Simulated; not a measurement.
Starting cell, C (space group P6/mmm):

```yaml
crystal:
  lattice:
    - [4.88963, 0.00000, 0.00000]
    - [-1.22241, 2.11727, 0.00000]
    - [0.00000, 0.00000, 20.08256]
  atoms:
    - { symbol: C, position: [0.33333, 0.33333, 0.00000] }
    - { symbol: C, position: [0.83333, 0.33333, 0.00000] }
    - { symbol: C, position: [0.16667, 0.66667, 0.00000] }
    - { symbol: C, position: [0.66667, 0.66667, 0.00000] }
```

A phonon eigenvector at M = (0.5, 0.0, 0.0) is frozen into this cell: atom i moves by Q times the vector below, so Q is the largest atomic displacement, in Å. The cell is held. (q is in reciprocal vectors of the primitive cell; the cell shown is doubled to hold the pattern.)

| atom | x | y | z |
|---|---|---|---|
| C1 | -0.500 | 0.866 | 0.000 |
| C2 | 0.500 | -0.866 | 0.000 |
| C3 | -0.500 | 0.866 | 0.000 |
| C4 | 0.500 | -0.866 | 0.000 |

Computed with LDA (plane waves to 420 eV, PAW, scalar-relativistic). k mesh 15×15×2 (Γ-centred), Fermi-Dirac smearing 0.05 eV. The energy includes the smearing's −TS. With partly filled bands, energies and forces of such displacements shift with the k mesh and the smearing. C was relaxed with its symmetry unable to fall. This structure is graphene, a single flat layer of carbon repeated every 20 Å with vacuum between; it comes from the Materials Project. The zero of ΔE is the undisplaced structure. The last digit holds for this mesh only.

```tsv
Q (Å)	ΔE (meV/cell)
-0.2800	2826.0
-0.2333	1954.1
-0.1867	1240.5
-0.1400	withheld
-0.0933	304.4
-0.0467	75.7
0.0000	0.0
0.0467	75.7
0.0933	304.4
0.1400	withheld
0.1867	1240.5
0.2333	1954.1
0.2800	2826.0
```

Q: Fit an even polynomial form (powers 2, 4, 6) to the given rows and predict ΔE at Q = 0.1400.

A: Least squares on the 11 given rows: ΔE = (34650)·Q² + (34570)·Q⁴ + (-213900)·Q⁶, in meV/cell with Q in Å; root-mean-square residual 0.19 meV/cell. At 0.1400 the fit gives 690.8 meV/cell; the calculation gives 691.0 meV/cell, so the interpolation is off by -0.2 (-0.0 %). The quadratic term alone would give 679.1 meV/cell.

(A displaced cell: forces are minus the slopes of the energy, force constants its curvatures, and phonons follow from these.)
